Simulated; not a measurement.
In PBE in a plane-wave PAW code, NbGa₃ in the tetragonal phase (I4/mmm; Ga on 2b, Ga on 4d, Nb on 2a) relaxes to a = 3.825 Å, c = 8.801 Å. Against the elements it lies at -0.30 eV/atom, with no fitted shifts.

Electronic character: metallic (no gap).

An equation-of-state fit gives a bulk modulus of 1210 kbar.

The measured cell (COD 8107412, doi:10.1515/ncrs-2023-0007; 293 K, pressure taken as ambient) has 15.65 Å³ per atom; the computed volume differs by 2.8 %, which includes thermal expansion and zero-point motion.

The workflow started from an entry of the Crystallography Open Database (COD, 293 K). Its standing as an ambient phase is unchecked. The cell was relaxed with PBE under the symmetry of its start; its stability against distortions is not shown here. No spin polarisation was allowed. Axis ratios of metals converge slowly with the k-mesh, so a and c are less sure than the volume. The references are the lowest solids computed at this level, not always the standard phases. Scalar-relativistic: spin–orbit coupling is off unless named, which matters more the heavier the elements.

Potentials: the later of the program's two PAW sets.
